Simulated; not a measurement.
Ti$_{2}$N (anti-rutile, P4_2/mnm) at seven volumes, PBEsol in a plane-wave PAW code, shape and atoms relaxed at each. One row is withheld.

| V (Å³/atom) | P (GPa) |
|---|---|
| 10.947 | 25.23 |
| 11.308 | 15.46 |
| 11.669 | 7.12 |
| 12.030 | 0.00 |
| 12.390 | -6.07 |
| 12.751 | ? |
| 13.112 | -15.61 |

Fit the shown pressures and predict the withheld one.

P = (3/2)B₀(x^(7/2) − x^(5/2))[1 + (3/4)(B′ − 4)(x − 1)] with x = (V₀/V)^(2/3). Least squares on the six rows gives V₀ = 12.030 Å³/atom, B₀ = 218 GPa, B′ = 4.30. At V = 12.751, x = 0.9619 and P = -11.20 GPa. The run itself gave -11.23 GPa.

The first step of the workflow began from a Materials Project structure, measured or hypothetical; the Crystallography Open Database files this formula in space group No. 136, but the cells were not matched. Its standing as an ambient phase is unchecked. The cell was relaxed with PBEsol under the symmetry of its start; of distortions, only those at the zone centre were tested. The run is not spin-polarised.

Potentials: the later of the program's two PAW sets.
